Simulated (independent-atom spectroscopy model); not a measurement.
## Electron backscattering and penetration of BaMg₂As₂

Material: BaMg₂As₂, density 4.105 g/cm³ (from a DFT-relaxed cell). Monte Carlo simulation with 6000 electron tracks, free-atom Dirac elastic cross sections and the Joy-Luo stopping power; no straggling, secondaries or channelling.

Beam tilt 70° from the normal.

| beam (keV) | backscatter coefficient | mean exit energy / beam energy | depth holding 99 % of tracks (nm) | median deposition depth (nm) | radius holding 90 % of exits (nm) |
| --- | --- | --- | --- | --- | --- |
| 5 | 0.59 | 0.80 | 210 | 49 | 130 |
| 10 | 0.61 | 0.82 | 650 | 150 | 380 |
| 50 | 0.62 | 0.84 | 9300 | 2500 | 5200 |

Run: 1.4 s of CPU time on 1 thread of Intel(R) Xeon(R) Processor @ 2.60GHz (shared host), peak memory 0.87 GiB.
